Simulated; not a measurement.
CH3SiH3 on the (110) surface of Li, space group Im-3m (No. 229) (top face towards +c; held atoms: 1, 2, 3, 4, 5, 6, 7, 8, 9), one molecule per 70.4 Å². Starting structure (upright, lowest atom H over a hollow Li-Li-Li site; the molecule's atoms stand last):

```
Li C Si H
1.0
     8.63874    0.00000    0.00000
    -2.87958    8.14468    0.00000
     0.00000    0.00000   25.42693
Li C Si H
27 1 1 6
Direct
  0.16667 0.16667 0.31463
  0.16667 0.50000 0.31463
  0.16667 0.83333 0.31463
  0.50000 0.16667 0.31463
  0.50000 0.50000 0.31463
  0.50000 0.83333 0.31463
  0.83333 0.16667 0.31463
  0.83333 0.50000 0.31463
  0.83333 0.83333 0.31463
  0.33333 0.33333 0.40549
  0.33333 0.66667 0.40549
  0.33333 0.00000 0.40549
  0.66667 0.33333 0.40549
  0.66667 0.66667 0.40549
  0.66667 0.00000 0.40549
  0.00000 0.33333 0.40549
  0.00000 0.66667 0.40549
  0.00000 0.00000 0.40549
  0.50000 0.50000 0.49608
  0.50000 0.83333 0.49608
  0.50000 0.16667 0.49608
  0.83333 0.50000 0.49608
  0.83333 0.83333 0.49608
  0.83333 0.16667 0.49608
  0.16667 0.50000 0.49608
  0.16667 0.83333 0.49608
  0.16667 0.16667 0.49608
  0.46091 0.92990 0.68074
  0.46091 0.92990 0.60733
  0.56993 0.90224 0.69526
  0.34760 0.83512 0.69526
  0.46519 0.05235 0.69526
  0.61111 0.05556 0.58811
  0.31637 0.96657 0.58811
  0.45524 0.76758 0.58811
```

Method: DFT PBE+D3(BJ), scalar-relativistic, plane waves, PAW. Cutoff 420 eV; k points 3×3×1 on the computed 35-atom cell (Γ-centred); Gaussian smearing, width 0.10 eV; no spin polarisation. A dipole correction removes the field between periodic images along c.

E_ads is per molecule, from the clean relaxed slab and the free relaxed molecule; negative means bound; no zero-point or thermal terms, forces under 0.04 eV/Å, and the free molecule is spin-polarised where open-shell. Heights count from the highest slab atom.

(1) What does it relax to?

Each end is the local minimum that its start leads to. The pieces were run without spin polarisation.

Results:

(1) E_ads = -1.77 eV; the molecule splits into H + SiH5C. 

```
CELL_PARAMETERS angstrom
8.63874 0.00000 0.00000
-2.87958 8.14468 0.00000
0.00000 0.00000 25.42693
ATOMIC_POSITIONS crystal
Li 0.16667 0.16667 0.31463
Li 0.16667 0.50000 0.31463
Li 0.16667 0.83333 0.31463
Li 0.50000 0.16667 0.31463
Li 0.50000 0.50000 0.31463
Li 0.50000 0.83333 0.31463
Li 0.83333 0.16667 0.31463
Li 0.83333 0.50000 0.31463
Li 0.83333 0.83333 0.31463
Li 0.32400 0.30179 0.40498
Li 0.34991 0.64909 0.41332
Li 0.33706 0.97746 0.40315
Li 0.65922 0.34125 0.40108
Li 0.68888 0.67877 0.40417
Li 0.67541 0.00479 0.40328
Li 0.99124 0.32613 0.40361
Li 0.01950 0.66630 0.40462
Li 0.01317 0.99950 0.40752
Li 0.50839 0.51308 0.49240
Li 0.53421 0.84190 0.50016
Li 0.53142 0.16882 0.48851
Li 0.84025 0.47068 0.49045
Li 0.87532 0.80633 0.49669
Li 0.86143 0.14079 0.49673
Li 0.17362 0.44411 0.49289
Li 0.21372 0.77056 0.49987
Li 0.20023 0.09915 0.50515
C 0.40631 0.00876 0.63981
Si 0.39504 0.98482 0.56526
H 0.53052 0.08702 0.65101
H 0.38332 0.88832 0.65835
H 0.31770 0.06319 0.65532
H 0.39870 0.16233 0.54859
H 0.20153 0.91700 0.55633
H 0.35802 0.63778 0.49148
```

Wall-clock times, where recorded: PBE+D3(BJ) cell relaxation, 1.9 s on one thread; PBE+D3(BJ) single point (3 runs, 8 to 35 atoms), 4 to 11 s each on 4 threads; PBE+D3(BJ) relaxation (5 runs, 8 to 35 atoms), 16 s to 9.7 min each on 2 to 4 threads. They ran on Arm Neoverse V1 or Intel Xeon 6975P-C (Granite Rapids). Launch command of the longest: `dft run input.yaml --threads 4 --pin off --max-ram 12288MiB --backend cpu --events-out ev --progress --plain --runs-dir out`. Each time covers all that its run computed. The hosts were shared, and the program was a development build.
